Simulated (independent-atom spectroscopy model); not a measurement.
X-ray reflectivity of Pd / LiF / WO₃ / Ag / SrTiO₃

Simulated: specular X-ray reflectivity by Parratt recursion with Névot-Croce roughness and Henke factors; no beam divergence or background; θ is the grazing angle of incidence, not 2θ. Photon energy 8047.8 eV; layers from the top.

```
 layer  density (g/cm³)  thickness (nm)  roughness of its top (nm)
    Pd            11.31            8.85                       0.73
   LiF             2.37            4.24                       0.72
   WO₃             6.17            2.41                       0.28
    Ag             10.4            3.63                       0.79
SrTiO₃             5.12       substrate                       0.65
```

(θ (°), log₁₀ R): (0.100, -0.02), (0.150, -0.03), (0.200, -0.04), (0.250, -0.05), (0.300, -0.08), (0.350, -0.15), (0.400, -0.31), (0.450, -0.26), (0.500, -0.36), (0.550, -0.69), (0.600, -1.66), (0.650, -2.29), (0.700, -1.79), (0.750, -2.12), (0.800, -2.36), (0.850, -2.01), (0.900, -1.97), (0.950, -2.26), (1.000, -3.00), (1.050, -4.13), (1.100, -3.29), (1.150, -3.40), (1.200, -3.93), (1.250, -3.55), (1.300, -3.22), (1.350, -3.21), (1.400, -3.42), (1.450, -3.77), (1.500, -4.15), (1.550, -4.68), (1.600, -5.04), (1.650, -4.25), (1.700, -3.91), (1.750, -3.85), (1.800, -4.03), (1.850, -4.48), (1.900, -5.28), (1.950, -5.16), (2.000, -4.89), (2.050, -4.98)

The reflectivity stays below one half from 0.5° on. Away from its ends the grid shows 7 minima deeper than 0.02 in log₁₀ R, and log₁₀ R is -5.0 at 2.05°.
